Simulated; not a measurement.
**RbLuS2: stiffness from a series of strains**

```yaml
crystal:
  lattice:
    - [1.99550, 1.15210, 7.61267]
    - [-1.99550, 1.15210, 7.61267]
    - [0.00000, -2.30420, 7.61267]
  atoms:
    - { symbol: Rb, position: [0.00000, 0.00000, 0.00000] }
    - { symbol: Lu, position: [0.50000, 0.50000, 0.50000] }
    - { symbol: S, position: [0.23030, 0.23030, 0.23030] }
    - { symbol: S, position: [0.76970, 0.76970, 0.76970] }
```

Atoms are numbered in the order listed.

The structure is an experimental refinement, used without relaxation.

No spin–orbit coupling, which matters for the heavy atoms here.

All numbers below come from an electronic-structure code, DFT, PBEsol, all-electron LAPW, scalar-relativistic.

Sampling and basis: a Γ-centred 9×9×9 k mesh, Fermi–Dirac smearing of 0.01 eV, basis error target 1 meV/atom, no spin polarisation.

The strain is applied along the Cartesian axes of the cell as listed (the other components stay zero). Fractional coordinates are held (clamped ions).

σ is the change of stress from the unstrained cell, whose pressure is -2.07 GPa (positive in compression); in σ tension is positive, so slopes are stress–strain coefficients at that pressure.

Only quantities that a quadratic follows smoothly over the whole series are listed; rougher ones are left out.

```
    εzz  σzz (GPa)  σxx (GPa)
-0.0200      -1.91      -0.63
 0.0000       0.00       0.00
 0.0100       0.92       0.27
 0.0200       1.81       0.52
```

Problem. Fit the series and read off the stiffness at zero strain.

Solution. Least-squares fits y = p0 + p1 x + p2 x² to the rows give σzz (GPa): p1 = 93, p2 = -130; σxx (GPa): p1 = 28.7, p2 = -130. So C33 = 93 GPa and C13 = 29 GPa, for these axes.

Problem. One run, at εzz = -0.0100, is withheld. Predict its row.

Solution. The fits give -0.94, -0.30; the run gave -0.94, -0.30.

Time and hardware: 5 timed runs behind this (inputs of 4 atoms) took 2 to 2.1 min of wall time each (median 2 min), on one thread of Arm Neoverse V1 or Arm Neoverse V2. Launch command: `dft run input.yaml --threads 1 --pin off --max-ram 4096MiB --backend cpu --events-out ev --progress --plain --runs-dir out`. The hosts were shared, so the times are rough. The program was a development build.
